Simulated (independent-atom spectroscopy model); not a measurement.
**X-ray reflectivity of Rh / SiC**

Calculated: specular X-ray reflectivity by Parratt recursion with Névot-Croce roughness and Henke factors; no beam divergence or background; θ is the grazing angle of incidence, not 2θ. Photon energy 17479.3 eV; layers from the top.

```csv
layer,density (g/cm³),thickness (nm),roughness of its top (nm)
Rh,11.58,5.49,0.91
SiC,3.21,substrate,0.62
```

| θ (°) | log₁₀ R |
| --- | --- |
| 0.1 | -0.01 |
| 0.15 | -0.15 |
| 0.2 | -0.39 |
| 0.25 | -0.77 |
| 0.3 | -1.29 |
| 0.35 | -2.02 |
| 0.4 | -3.27 |
| 0.45 | -3.70 |
| 0.5 | -3.13 |
| 0.55 | -3.14 |
| 0.6 | -3.37 |
| 0.65 | -3.77 |
| 0.7 | -4.36 |
| 0.75 | -5.04 |
| 0.8 | -5.14 |
| 0.85 | -5.05 |
| 0.9 | -5.14 |
| 0.95 | -5.36 |
| 1 | -5.69 |
| 1.05 | -6.05 |
| 1.1 | -6.38 |
| 1.15 | -6.63 |
| 1.2 | -6.84 |
| 1.25 | -7.06 |
| 1.3 | -7.32 |
| 1.35 | -7.61 |
| 1.4 | -7.91 |
| 1.45 | -8.22 |
| 1.5 | -8.51 |
| 1.55 | -8.80 |

The reflectivity stays below one half from 0.2° on. Away from its ends the grid shows 2 minima deeper than 0.02 in log₁₀ R, and log₁₀ R is -8.8 at 1.55°.
